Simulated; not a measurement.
Nb2O5:
```yaml
crystal:
  lattice:
    - [6.39345, 2.44321, 0.00000]
    - [-6.39345, 2.44321, 0.00000]
    - [-1.37614, 0.00000, 5.37844]
  atoms:
    - { symbol: Nb, position: [0.10079, 0.38207, 0.24536] }
    - { symbol: Nb, position: [0.89921, 0.61793, 0.75464] }
    - { symbol: Nb, position: [0.38207, 0.10079, 0.25464] }
    - { symbol: Nb, position: [0.61793, 0.89921, 0.74536] }
    - { symbol: O, position: [0.13524, 0.72400, 0.12801] }
    - { symbol: O, position: [0.86476, 0.27600, 0.87199] }
    - { symbol: O, position: [0.72400, 0.13524, 0.37199] }
    - { symbol: O, position: [0.27600, 0.86476, 0.62801] }
    - { symbol: O, position: [0.89422, 0.89422, 0.75000] }
    - { symbol: O, position: [0.10578, 0.10578, 0.25000] }
    - { symbol: O, position: [0.55872, 0.33729, 0.97665] }
    - { symbol: O, position: [0.44128, 0.66271, 0.02335] }
    - { symbol: O, position: [0.33729, 0.55872, 0.52335] }
    - { symbol: O, position: [0.66271, 0.44128, 0.47665] }
```

Tensor components refer to the Cartesian frame of this cell.

Question: Give the high-frequency dielectric tensor and the Born effective charge tensors of the independent atoms from DFPT, the unnamed program at the PBEsol level (PAW).

Answer: 
ε∞:
```
 6.75   0.00  -0.71
 0.00   6.14   0.00
-0.71   0.00   5.96
```
Z* of atom 1 (Nb), rows: field, columns: displacement, in e:
```
 7.81  -0.39  -0.89
 0.67   7.15   0.34
-0.99  -0.68   6.70
```
Z* of atom 5 (O), rows: field, columns: displacement, in e:
```
-3.17   1.83   0.04
 1.53  -3.57  -1.44
 0.32  -0.97  -2.51
```
Z* of atom 9 (O), rows: field, columns: displacement, in e:
```
-6.75   0.00   0.04
 0.00  -1.32   0.00
 0.15   0.00  -1.05
```
Z* of atom 11 (O), rows: field, columns: displacement, in e:
```
-1.26  -0.79   0.83
-0.44  -2.92   1.99
 0.59   2.39  -3.66
```

Space group C2/c. The workflow started from a Materials Project entry (that database holds measured and hypothetical structures alike); the Crystallography Open Database files this formula in space group No. 15, but the cells were not matched. Whether it is the stable phase at ambient conditions was not checked. Symmetry was held in the PBEsol relaxation; its stability against distortions is not shown here. The run is not spin-polarised. Spin–orbit coupling is left out wherever it is not named.

Potentials: the later of the program's two PAW sets.
